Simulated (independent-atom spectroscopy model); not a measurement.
**X-ray reflectivity of Bi₂Se₃ / TiO₂ / InP**

Model calculation of the specular X-ray reflectivity by Parratt recursion with Névot-Croce roughness and Henke factors; no beam divergence or background; θ is the grazing angle of incidence, not 2θ. Photon energy 8047.8 eV; layers from the top.

```
 layer  density (g/cm³)  thickness (nm)  roughness of its top (nm)
Bi₂Se₃             6.69            8.65                       0.29
  TiO₂             3.72            7.46                       0.78
   InP             4.81       substrate                       0.98
```

(θ (°), log₁₀ R): (0.100, -0.02), (0.150, -0.04), (0.200, -0.06), (0.250, -0.09), (0.300, -0.32), (0.350, -0.60), (0.400, -0.81), (0.450, -1.16), (0.500, -1.65), (0.550, -2.11), (0.600, -2.31), (0.650, -2.40), (0.700, -2.49), (0.750, -2.53), (0.800, -2.54), (0.850, -2.60), (0.900, -2.74), (0.950, -2.98), (1.000, -3.25), (1.050, -3.43), (1.100, -3.45), (1.150, -3.45), (1.200, -3.48), (1.250, -3.52), (1.300, -3.57), (1.350, -3.63), (1.400, -3.73), (1.450, -3.87), (1.500, -4.01), (1.550, -4.12), (1.600, -4.17), (1.650, -4.19), (1.700, -4.21), (1.750, -4.25), (1.800, -4.31), (1.850, -4.37), (1.900, -4.45), (1.950, -4.53), (2.000, -4.61), (2.050, -4.68)

The reflectivity stays below one half from 0.3° on. Away from its ends the grid shows no minima deeper than 0.02 in log₁₀ R, and log₁₀ R is -4.7 at 2.05°.
